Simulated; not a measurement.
Input for the program (plane-wave DFT, PAW):

```yaml
crystal:
  lattice:
    - [3.8964417522, 0.0, 0.0]
    - [-1.9482208761, 3.3112817591, 0.0139928]
    - [0.0, 0.0281614513, 6.7402673701]
  atoms:
    - { symbol: Hf, position: [-0.0294360275, -0.0588720551, 0.9561694397] }
    - { symbol: Te, position: [0.7117127221, 0.4234254342, 0.2614529235] }
    - { symbol: Se, position: [0.3177233054, 0.6354466209, 0.7823776268] }
basis:
  ecutwfc: 420
kpoints:
  mp_grid: { grid: [12, 12, 6] }
hamiltonian:
  xc: pbe
scf:
  occupations: { method: gaussian, width: 0.1 }
output:
  forces: true
  stress: true
  eigenvalues: true
```

It can be run as
```bash
dft run input.yaml --threads 1 --pin off --backend cpu --events-out ev --progress --plain --runs-dir out  # memory cap (--max-ram) not shown
```

All numbers below come from DFT PBE, scalar-relativistic, plane waves, PAW.

From the run's log, abridged (iterations and final results):

```
SCF iter   1: F=—  HF=-28172.937749 eV  |F-HF|=—  |Δ(HF+E_count)|=         —  Δρ=2.56e-3  dr2=5.96e-3  ethr=1.77e-3  ⟨swp⟩=5.9  Hψ=31437  notcnv=0
SCF iter   2: F=—  HF=-28172.937663 eV  |F-HF|=—  |Δ(HF+E_count)|=   8.59e-5  Δρ=1.44e-3  dr2=1.56e-3  ethr=1.03e-5  ⟨swp⟩=2.0  Hψ=14093  notcnv=0
SCF iter   3: F=—  HF=-28172.937933 eV  |F-HF|=—  |Δ(HF+E_count)|=   2.71e-4  Δρ=4.15e-4  dr2=2.74e-4  ethr=2.69e-6  ⟨swp⟩=2.0  Hψ=12304  notcnv=0
automatic band count: iteration 3 solves 34 bands in place of 35: the levels show a gap, and the empty bands left out lie too high to hold charge; the band table lists the bands solved (type scf.n_extra_bands for more)
SCF iter   4: F=—  HF=-28172.937859 eV  |F-HF|=—  |Δ(HF+E_count)|=   7.47e-5  Δρ=1.76e-4  dr2=3.82e-5  ethr=4.73e-7  ⟨swp⟩=2.0  Hψ=15219  notcnv=0
SCF iter   5: F=—  HF=-28172.937874 eV  |F-HF|=—  |Δ(HF+E_count)|=   1.53e-5  Δρ=6.65e-5  dr2=5.82e-6  ethr=6.58e-8  ⟨swp⟩=2.0  Hψ=11651  notcnv=0
SCF iter   6: F=—  HF=-28172.937877 eV  |F-HF|=—  |Δ(HF+E_count)|=   3.55e-6  Δρ=2.88e-5  dr2=1.13e-6  ethr=1.00e-8  ⟨swp⟩=2.0  Hψ=14980  notcnv=0
SCF iter   7: F=—  HF=-28172.937879 eV  |F-HF|=—  |Δ(HF+E_count)|=   1.16e-6  Δρ=1.00e-5  dr2=1.35e-7  ethr=1.95e-9  ⟨swp⟩=2.0  Hψ=14984  notcnv=0
SCF iter   8: F=-28172.937879 eV  HF=-28172.937879 eV  |F-HF|=2.71e-8  |Δ(HF+E_count)|=   2.52e-7  Δρ=3.32e-6  dr2=1.44e-8  ethr=1.72e-10  ⟨swp⟩=6.2  Hψ=38675  notcnv=0
SCF 1 converged in 8 iterations: F = -28172.937879 eV  dr2 = 1.44e-8
SCF converged after 8 iterations
Free energy (F): -28172.937879 eV
Harris-Foulkes:  -28172.937879 eV  (|F-HF|=2.71e-8)
Internal energy: -28172.937872 eV  (E = F + TS)
E sigma→0 (E₀):  -28172.937876 eV
Entropy (-TS):   -0.000007 eV (-0.002 meV/atom)
Fermi energy:    10.866883 eV
--- Per-component energies (eV) ---
  E_band       = -807.916922
  E_kinetic    = 725.394878
  E_local      = -12046.787833  (includes V_loc(G=0)·N_el)
  E_nonlocal   = -2150.778896
  E_hartree    = 5935.064654
  E_xc         = -529.787368
  E_vxc        = -470.139174  (∫ρ·V_xc dr)
  E_paw        = -13500.177614  (= ΣΔE_a)
  E_vpaw       = 1264.267560  (= ΣTr[D̂ρ^β])
  E_aug_tail   = -0.000793  (compensation charges beyond the density's cutoff)
  E_ewald      = -6605.864900
  E_smearing   = -0.000007  (= −TS)
--- Forces (eV/Å), atoms counted from 1 ---
  atom   1  Hf     0.00000000     0.92306378     2.51807099
  atom   2  Te     0.00000000    -1.09096419    -0.08985794
  atom   3  Se     0.00000000     0.16788777    -2.42817282
--- Stress (GPa, compression-positive) ---
        6.315235       0.000000       0.000000
        0.000000       6.060705      -4.326562
        0.000000      -4.326563       5.719287
  P = ⅓ Tr σ = 6.0317 GPa (60.317 kbar)
--- Band table (eV; the first three rows and the last of 242) ---
  k-point 0: bands = ["-52.2415", "-37.4385", "-37.4378", "-37.4239", "-37.4222", "-37.4183", "-25.6694", "-25.6671", "-25.6145", "-25.6063", "-25.6057", "-20.9635", "-20.9419", "-20.8592", "-3.7129", "-2.2188", "-2.2102", "-2.2014", "-2.1860", "-2.1706", "-2.1655", "-2.1316", "-0.5355", "5.2400", "6.6726", "6.8476", "9.2651", "10.6004", "10.6550", "12.0201", "12.2047", "12.8688", "13.6290", "14.7354"]
  k-point 1: bands = ["-52.2415", "-37.4385", "-37.4378", "-37.4240", "-37.4222", "-37.4183", "-25.6694", "-25.6671", "-25.6145", "-25.6063", "-25.6057", "-20.9635", "-20.9419", "-20.8592", "-3.7055", "-2.2188", "-2.2100", "-2.2014", "-2.1860", "-2.1703", "-2.1655", "-2.1306", "-0.5685", "5.3936", "6.6758", "6.8428", "8.9772", "10.5574", "10.6419", "12.0205", "12.1779", "12.9106", "13.8523", "14.8100"]
  k-point 2: bands = ["-52.2415", "-37.4385", "-37.4378", "-37.4240", "-37.4222", "-37.4183", "-25.6694", "-25.6671", "-25.6145", "-25.6063", "-25.6057", "-20.9635", "-20.9419", "-20.8592", "-3.6903", "-2.2188", "-2.2096", "-2.2014", "-2.1860", "-2.1696", "-2.1655", "-2.1283", "-0.6335", "5.7698", "6.6823", "6.8202", "8.3833", "10.5025", "10.6156", "12.0261", "12.1281", "12.9402", "14.2547", "14.9604"]
  k-point 241: bands = ["-52.2389", "-37.4380", "-37.4365", "-37.4240", "-37.4222", "-37.4179", "-25.6684", "-25.6637", "-25.6148", "-25.6063", "-25.6037", "-21.0349", "-20.9876", "-20.8610", "-3.0147", "-2.2223", "-2.2200", "-2.1969", "-2.1907", "-2.1711", "-2.1653", "-2.0989", "0.2817", "5.4095", "6.1790", "6.7013", "8.0355", "8.5588", "8.8173", "11.3741", "12.3903", "12.6612", "13.8110", "14.7356"]
```

The run converged.

Spin–orbit coupling is left out, which can shift energies with elements as heavy as these. The cell holds layers, and where no dispersion correction was added their binding is poorly described.

Run time: the PBE single point behind this (3 atoms in its input) took 53 s of wall time on one thread (processor not recorded). The program was a development build.
